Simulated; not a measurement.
Crystals of one structure type (fluorite or antifluorite type), relaxed and computed with plane-wave PAW PBE.

```csv
crystal,a (Å),ΔH_f (eV/atom),spin order and moments (μB),B₀ by P(V) fit (GPa)
TiGe2,(withheld),(withheld),not spin-polarised,(withheld)
VGe2,6.052,0.26,ferromagnetic; net 0.74 per atom; largest site about 2.3,82.9
MnGe2,5.870,0.13,ferromagnetic; net 0.78 per atom; largest site about 2.5,85.0
Ge2Mo,6.097,0.47,not spin-polarised,111
TiTe2,6.884,-0.31,not spin-polarised,62.1
Ge2Pd,6.077,-0.21,not spin-polarised,99.5
Ge2W,6.130,0.70,not spin-polarised,117
```

Problem. Complete the blanks.

Solution. 
- TiGe2, a (Å): 6.180
- TiGe2, ΔH_f (eV/atom): 0.07
- TiGe2, B₀ by P(V) fit (GPa): 77.5

Spin orders computed, not proven ground states: VGe2, fluorite or antifluorite type ferromagnetic; MnGe2, fluorite or antifluorite type ferromagnetic. Constructed cells (a structure type filled with these elements, in neither database checked): TiGe2, fluorite or antifluorite type; VGe2, fluorite or antifluorite type; MnGe2, fluorite or antifluorite type; Ge2Mo, fluorite or antifluorite type; TiTe2, fluorite or antifluorite type; Ge2Pd, fluorite or antifluorite type; Ge2W, fluorite or antifluorite type. All cells were relaxed under the symmetry of their starts (and spin orders); stability against distortions was not tested throughout. Rows with no word on spin ran without spin polarisation. Spin–orbit coupling is left out wherever it is not named.

Potentials: the later of the program's two PAW sets.

Formation energies count from the lowest solids of the elements computed at the same level, not from gases.
